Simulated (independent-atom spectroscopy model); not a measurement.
**MnSn₂: photoelectron survey**

Material: MnSn₂, density 8.103 g/cm³ (from a cell in the Crystallography Open Database). Simulated survey. Each area is atoms × Dirac-Hartree-Slater cross section × dipole angular factor (unpolarised light) × TPP-2M mean free path, with flat transmission and tabulated elemental binding energies, so there are no chemical shifts. The TPP-2M gap parameter is set to 0, which shortens the paths if the solid is an insulator. Listed are full shells bound by more than 14 eV, with kinetic energy above 150 eV and area above 1 % of the strongest (a doublet is listed only if both partners pass the cuts on binding and kinetic energy, and then whole if its stronger partner passes 1 %); Auger lines and the 2s levels of N, O and F are left out, and shallow levels are bands in real solids.

Conditions: photon energy 1253.6 eV, 54.7° between source and analyser.

Peaks as binding energy (eV) (assignment, relative intensity): 23.9 (Sn 4d5/2, 14.9), 24.9 (Sn 4d3/2, 10.4), 47.2 (Mn 3p, 6.5), 82.3 (Mn 3s, 2.7), 83.6 (Sn 4p, 21.2), 137.1 (Sn 4s, 6.0), 484.9 (Sn 3d5/2, 100.0), 493.2 (Sn 3d3/2, 68.3), 638.7 (Mn 2p3/2, 25.9), 649.9 (Mn 2p1/2, 13.2), 714.6 (Sn 3p3/2, 41.7), 756.5 (Sn 3p1/2, 18.8), 769.1 (Mn 2s, 8.9), 884.7 (Sn 3s, 11.1).
